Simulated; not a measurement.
# From formation energies to a reaction energy: LaScF2

Method: DFT PBE, scalar-relativistic, plane waves, PAW. Settings: cutoff 420 eV, Γ-centred meshes spaced at most about 0.3 Å⁻¹, and about 0.25 Å⁻¹ or finer for metals (2π included), Gaussian smearing. No spin polarisation.

The zero of energy is the elements' standard structures at the same level (F₂ as a molecule); no fitted shifts are applied.

Temperature and zero-point effects are left out.

A trial structure of LaScF2 (reached from: random cell; relaxed: space group P6/mmm (No. 191), a = 3.691 Å, c = 8.694 Å) has a formation energy of -2.268 eV/atom. At its composition the lowest mixture among the elements and 3 reference phases computed alike (others may be missing) consists of these:

```json
{"phase": "La (solid)", "source": "element", "ΔE_f (eV/atom)": "0.000"}
{"phase": "Sc (solid)", "source": "element", "ΔE_f (eV/atom)": "0.000"}
{"phase": "LaF3 (P-3c1)", "source": "Materials Project", "ΔE_f (eV/atom)": "-4.139"}
```

Problem. Write the balanced decomposition and find its energy per atom, per formula unit and per mole of formula units.

Solution. Balancing La, Sc and F gives 3 LaScF2 → La + 3 Sc + 2 LaF3. The left side holds 12 atoms, and the products take 1/12 (La), 3/12 (Sc) and 8/12 (LaF3) of them. The mixture therefore lies at 1/12 × (0.000) + 3/12 × (0.000) + 8/12 × (-4.139) = -2.759 eV/atom. The reaction energy is -2.759 − (-2.268) = -0.491 eV/atom. Times 4 atoms that is -1.964 eV per LaScF2, and times 96.485 it is -189 kJ per mole of LaScF2. Decomposition is downhill, so the trial structure is unstable against this mixture.
